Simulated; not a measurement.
**Ba₂Te and its competing phases**

Method: DFT PBE, scalar-relativistic, plane waves, PAW. All cells share a 420 eV cutoff and Γ-centred k meshes spaced about 0.3 Å⁻¹ or finer (0.25 for metals, 2π included). No spin polarisation.

Formation energies are uncorrected and refer to the elements' standard structures at the same level.

All energies are static (0 K, no zero-point motion). These runs have no spin–orbit coupling, which can matter for Te. The reference form of Te is held partly by dispersion forces, which this level lacks.

The competitors are the elements and 3 reference phases of this chemical system (from databases or known types: BaTe, BaTe2, BaTe3), relaxed at the same level; other known phases may be missing.

The candidate was reached from: Ba2N type (R-3m).

```cif
data_structure
_symmetry_space_group_name_H-M 'R-3m:H'
_symmetry_Int_Tables_number 166
_cell_length_a 4.8082
_cell_length_b 4.8082
_cell_length_c 24.4742
_cell_angle_alpha 90.000
_cell_angle_beta 90.000
_cell_angle_gamma 120.000
_cell_volume 490.00
loop_
_atom_site_label
_atom_site_type_symbol
_atom_site_symmetry_multiplicity
_atom_site_Wyckoff_symbol
_atom_site_fract_x
_atom_site_fract_y
_atom_site_fract_z
_atom_site_occupancy
Ba1 Ba 6 c 0.66667 0.33333 0.08497 1
Te1 Te 3 a 0.00000 0.00000 0.00000 1
```

Question: Where does it stand against these competitors?

Answer: Not stable. Its formation energy is -1.101 eV/atom. The lowest competing mixture at this composition is this:

```json
{"phase": "Ba", "space group": "-", "source": "element", "share of atoms": "0.3333", "ΔE_f (eV/atom)": "-0.0014"}
{"phase": "BaTe", "space group": "Fm-3m (No. 225)", "source": "COD", "share of atoms": "0.6667", "ΔE_f (eV/atom)": "-1.820"}
```

The lowest database cell of Ba (-0.0014) lies slightly below the reference, hence the non-zero entry.

The mixture lies at -1.214 eV/atom, and the candidate lies 113 meV/atom above it. The candidate matches no cell in the subsets of the Crystallography Open Database and the Materials Project at hand. It is metastable at best. Phonons aren't part of this comparison. It has the anti-cadmium chloride type.
